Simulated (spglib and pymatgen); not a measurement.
```
CELL_PARAMETERS angstrom
      3.57890    -1.91529     0.00000
      3.57890     1.91529     0.00000
     -2.16425     0.00000     7.09293
ATOMIC_POSITIONS crystal
  Ca 0.79741 0.79741 0.75351
  Ca 0.20259 0.20259 0.24649
  C  0.07922 0.07922 0.56431
  C  0.92078 0.92078 0.43569
  C  0.45186 0.45186 0.05825
  C  0.54814 0.54814 0.94175
```

Give it as an XYZ file.


```xyz
6
Lattice="3.5789 -1.9153 0.0000 3.5789 1.9153 0.0000 -2.1642 0.0000 7.0929" Properties=species:S:1:pos:R:3 pbc="T T T"
Ca     4.0769     0.0000     5.3446
Ca     0.9166     0.0000     1.7483
C     -0.6543     0.0000     4.0026
C      5.6478     0.0000     3.0903
C      3.1083     0.0000     0.4132
C      1.8853     0.0000     6.6798
```

Structure: Materials Project mp-917, relaxed with DFT. Worked out with spglib and pymatgen to 0.01 Å.
